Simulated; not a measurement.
Input file for the unnamed code:

Unnamed-code input:
```yaml
crystal:
  lattice:
    - [6.4482280477, 0.0, 0.0]
    - [0.0, 12.5223579235, 0.0]
    - [0.0, 0.0, 7.2506583862]
  atoms:
    - { symbol: Ti, position: [0.7204678837, 0.5, 0.7544916639] }
    - { symbol: Ti, position: [0.2795321163, 0.5, 0.7544916639] }
    - { symbol: Ti, position: [0.2204678837, 0.0, 0.2455083361] }
    - { symbol: Ti, position: [0.7795321163, 0.0, 0.2455083361] }
    - { symbol: I, position: [0.5, 0.3388097444, 0.593424326] }
    - { symbol: I, position: [0.5, 0.6611902556, 0.593424326] }
    - { symbol: I, position: [0.0, 0.1611902556, 0.406575674] }
    - { symbol: I, position: [0.0, 0.8388097444, 0.406575674] }
    - { symbol: I, position: [0.5, 0.8467616511, 0.0933666751] }
    - { symbol: I, position: [0.5, 0.1532383489, 0.0933666751] }
    - { symbol: I, position: [0.0, 0.6532383489, 0.9066333249] }
    - { symbol: I, position: [0.0, 0.3467616511, 0.9066333249] }
    - { symbol: I, position: [0.5, 0.5, 0.0756381739] }
    - { symbol: I, position: [0.0, 0.0, 0.9243618261] }
    - { symbol: I, position: [0.5, 0.0, 0.5516747164] }
    - { symbol: I, position: [0.0, 0.5, 0.4483252836] }
kpoints:
  mp_grid: { grid: [5, 3, 4] }
hamiltonian:
  xc: r2scan
  dispersion: d4
  pseudopotentials: { kind: paw }
scf:
  occupations: { method: gaussian, width: 0.01 }
relax:
  f_tol: 0.01
  max_steps: 60
  cell: { stress_tol: 0.004 }
output: { eigenvalues: true }
```

Output (shortened):

```
Relaxation: its limit of steps is 60 (relax.max_steps)
Pseudopotentials: kind: paw
Pseudopotential: Ti, paw, valence charge 12
Pseudopotential: I, paw, valence charge 17
Functional definition: r2SCAN
Crystal: 16 atoms, lattice volume = 585.469 Å³
Basis set: ecut = 500 eV, 14849 PW (Γ), exchange–correlation on 192×384×216 points (64 copies of the dense FFT grid, shifted against one another)
Bands: 152, of which v1, the nominal top of the filled ones, is band 126 counted from 1 (125 counted from 0)
Symmetry: 8 space group operations
Space group: Pmmn (ITA 59), of the structure as read, at distance tolerance 8.4e-5 Å
k-points: 18 of 60
PAW frozen core: Ti, regenerated for the run's functional
PAW frozen core: I, regenerated for the run's functional
Initial wavefunctions: pseudopotential atomic-orbital guess
Eigensolver: davidson
Functional: x = r2scan, c = r2scan; τ floored in thin density (d = 2e-4 eV/Å³)
all-band conjugate gradients solve this SCF's bands
SCF 1 converged in 8 iterations: F = -100370.670386 eV  dr2 = 9.48e-8
relax step   1: F+E_penalty+E_count = -100370.67038628 eV  Δ(F+E_penalty+E_count) = +0.000e0 eV  max|allowed force component| = 2.688e-3 eV/Å  Δτ_max = 0.0000 Å  P = -0.003 GPa  Ω = 585.469 Å³  (8 SCF iters, dr2 threshold 1.00e-7 eV, accepted)
density extrapolation: transplant  |δρ|_rms = 2.666e-2 e/Å³  SAD shift = 5.722e-3 e/Å³
Crystal: 16 atoms, lattice volume = 584.949 Å³
Basis set: ecut = 500 eV, 14821 PW (Γ), exchange–correlation on 192×384×216 points (64 copies of the dense FFT grid, shifted against one another)
Initial density: handed on by an earlier stage of this run
Initial wavefunctions: those handed on with the density
SCF 2 converged in 9 iterations: F = -100370.670490 eV  dr2 = 4.06e-12
relax step   2: F+E_penalty+E_count = -100370.67049026 eV  Δ(F+E_penalty+E_count) = -1.040e-4 eV  max|allowed force component| = 4.278e-3 eV/Å  Δτ_max = 0.0030 Å  P = -0.002 GPa  Ω = 584.949 Å³  energy of the carried Pulay correction = +1.050e-4 eV  (9 SCF …
density extrapolation: transplant  |δρ|_rms = 2.666e-2 e/Å³  SAD shift = 2.715e-3 e/Å³
Crystal: 16 atoms, lattice volume = 585.171 Å³
Basis set: ecut = 500 eV, 14829 PW (Γ), exchange–correlation on 192×384×216 points (64 copies of the dense FFT grid, shifted against one another)
SCF 3 converged in 10 iterations: F = -100370.670457 eV  dr2 = 8.41e-14
relax step   3: F+E_penalty+E_count = -100370.67045735 eV  Δ(F+E_penalty+E_count) = -7.107e-5 eV  max|allowed force component| = 5.373e-4 eV/Å  Δτ_max = 0.0015 Å  P = -0.001 GPa  Ω = 585.171 Å³  energy of the carried Pulay correction = +6.032e-5 eV  (10 SCF iters, accepted)
Crystal: 16 atoms, lattice volume = 585.171 Å³
Initial wavefunctions: pseudopotential atomic-orbital guess (no wavefunctions were taken with the density)
SCF 4 converged in 6 iterations: F = -100370.670390 eV  dr2 = 1.02e-12
relax step   4: F+E_penalty+E_count = -100370.67038950 eV  Δ(F+E_penalty+E_count) = +6.785e-5 eV  max|allowed force component| = 5.378e-4 eV/Å  Δτ_max = 0.0000 Å  P = -0.001 GPa  Ω = 585.171 Å³  stress off target by 1.52e-3 GPa  SCF on the basis re-selected …
SCF converged after 6 iterations
Free energy (F): -100370.670390 eV
Harris-Foulkes:  -100370.670389 eV  (|F-HF|=1.46e-11)
Internal energy: -100370.670390 eV  (E = F + TS)
E sigma→0 (E₀):  -100370.670390 eV
Fermi energy:    6.692809 eV
--- Per-component energies (eV) ---
  E_band       = -5781.758972
  E_kinetic    = 3348.138288
  E_local      = -31083.082820  (includes V_loc(G=0)·N_el)
  E_nonlocal   = -1056.766826
  E_hartree    = 15463.380223
  E_xc         = -1821.395845
  E_vxc        = -2204.071525  (∫ρ·V_xc dr)
  E_paw        = -62289.481162  (= ΣΔE_a)
  E_vpaw       = -5846.604038  (= ΣTr[D̂ρ^β])
  E_aug_tail   = -0.000048  (compensation charges beyond the density's cutoff)
  E_vtau       = 133.867543  (kinetic-family band-sum trace: ∫τ·v_τ [+ j·A + Jᵃ·Aᵃ] dr)
  E_ewald      = -22929.617742
  E_disp       = -1.707266  (pairwise vdW)
  E_core_change = -0.137193  (= ΣΔE_core)
  E_smearing   =  0.000000  (= −TS)
  E_closure    = 0.000000  (closes the sum)
  Σ components = -100370.670390   (vs F -100370.670390, Δ=0.00e0)
--- Forces (eV/Å), atoms counted from 1 ---
  atom   1  Ti     0.00053785     0.00000000    -0.00008730
  atom   2  Ti    -0.00053785     0.00000000    -0.00008730
  atom   3  Ti     0.00053785     0.00000000     0.00008730
  atom   4  Ti    -0.00053785     0.00000000     0.00008730
  atom   5  I      0.00000000     0.00004339     0.00002502
  atom   6  I      0.00000000    -0.00004339     0.00002502
  atom   7  I      0.00000000    -0.00004339    -0.00002502
  atom   8  I      0.00000000     0.00004339    -0.00002502
  atom   9  I      0.00000000     0.00031612     0.00011455
  atom  10  I      0.00000000    -0.00031612     0.00011455
  atom  11  I      0.00000000    -0.00031612    -0.00011455
  atom  12  I      0.00000000     0.00031612    -0.00011455
  atom  13  I      0.00000000     0.00000000    -0.00004974
  atom  14  I      0.00000000     0.00000000     0.00004974
  atom  15  I      0.00000000     0.00000000    -0.00046700
  atom  16  I      0.00000000     0.00000000     0.00046700
  max |Σ_I F_I| component: 0.0 eV/Å
--- Stress (GPa, compression-positive) ---
       -0.000693       0.000000       0.000000
        0.000000      -0.001520       0.000000
        0.000000       0.000000      -0.000944
  P = ⅓ Tr σ = -0.0011 GPa (-0.011 kbar)
  The stress holds the Pulay correction. Without it, at fixed plane waves, as pw.x and ABINIT print it: P = -0.0334 GPa
  The stress includes an estimate of the error left by incomplete SCF convergence (largest component 0.0000 GPa).
--- Band table (eV; the first three rows and the last of 18) ---
  k-point 0: bands = ["-53.7999", "-53.7999", "-53.7712", "-53.7712", "-39.9178", "-39.9175", "-39.9172", "-39.9171", "-39.9167", "-39.9165", "-39.9128", "-39.9127", "-39.9121", "-39.9120", "-39.9120", "-39.9120", "-39.8765", "-39.8764", "-39.8763", …
  k-point 1: bands = ["-53.7999", "-53.7999", "-53.7712", "-53.7712", "-39.9178", "-39.9175", "-39.9172", "-39.9171", "-39.9167", "-39.9165", "-39.9128", "-39.9127", "-39.9121", "-39.9120", "-39.9119", "-39.9119", "-39.8765", "-39.8764", "-39.8763", …
  k-point 2: bands = ["-53.7999", "-53.7999", "-53.7712", "-53.7712", "-39.9178", "-39.9175", "-39.9172", "-39.9171", "-39.9167", "-39.9165", "-39.9128", "-39.9127", "-39.9121", "-39.9120", "-39.9119", "-39.9119", "-39.8765", "-39.8764", "-39.8764", …
  k-point 17: bands = ["-53.7988", "-53.7988", "-53.7723", "-53.7723", "-39.9175", "-39.9175", "-39.9173", "-39.9172", "-39.9166", "-39.9166", "-39.9128", "-39.9128", "-39.9121", "-39.9121", "-39.9119", "-39.9119", "-39.8765", "-39.8765", "-39.8764", …
  band table: 152 of 152 bands, residual norms ≤ 1.0e-3 eV
--- Relaxed structure (3 steps of the walk, 2 accepted, 1 SCFs on fresh bases) ---
  F+E_penalty+E_count = -100370.67038950 eV   max|allowed force component| = 5.378e-4 eV/Å   (the final SCF, on the basis selected at the relaxed cell)
to start a new deck from the relaxed geometry:
  cell:  # Å, volume = 585.1714 Å³
    - [6.447478031413196, 0.0, 0.0]
    - [0.0, 12.519127123832483, 0.0]
    - [0.0, 0.0, 7.2496850524667575]
  atoms:
    - { symbol: Ti, position: [0.720523302203273, 0.5, 0.7543831778126825] }
    - { symbol: Ti, position: [0.27947669779672696, 0.5, 0.7543831778126825] }
    - { symbol: Ti, position: [0.22052330220327307, 0.0, 0.2456168221873177] }
    - { symbol: Ti, position: [0.7794766977967268, 3.3409558876152446e-52, 0.2456168221873177] }
    - { symbol: I, position: [0.5, 0.33876540683291756, 0.5933018230403326] }
    - { symbol: I, position: [0.5, 0.6612345931670824, 0.5933018230403326] }
    - { symbol: I, position: [0.0, 0.16123459316708252, 0.40669817695966753] }
    - { symbol: I, position: [0.0, 0.8387654068329176, 0.40669817695966753] }
    - { symbol: I, position: [0.5, 0.8467033361897577, 0.09339279698031264] }
    - { symbol: I, position: [0.5, 0.15329666381024248, 0.09339279698031264] }
    - { symbol: I, position: [0.0, 0.6532966638102424, 0.9066072030196877] }
    - { symbol: I, position: [0.0, 0.34670333618975757, 0.9066072030196877] }
    - { symbol: I, position: [0.5, 0.5, 0.07555308245082949] }
    - { symbol: I, position: [0.0, 0.0, 0.9244469175491706] }
    - { symbol: I, position: [0.5, 0.0, 0.5518768208708962] }
    - { symbol: I, position: [0.0, 0.5, 0.4481231791291039] }
```

Cost: roughly 23 core-minutes on shared cores.

The workflow started from a Materials Project entry (that database holds measured and hypothetical structures alike); the Crystallography Open Database files this formula in space group No. 59, but the cells were not matched. Whether it is the stable phase at ambient conditions was not checked. The cell was relaxed with r²SCAN+D4 under the symmetry of its start; whether a distortion lowers the energy is not shown. The run is not spin-polarised. Spin–orbit coupling is left out wherever it is not named.

Potentials: the later of the program's two PAW sets.

The unnamed code is a plane-wave DFT program.
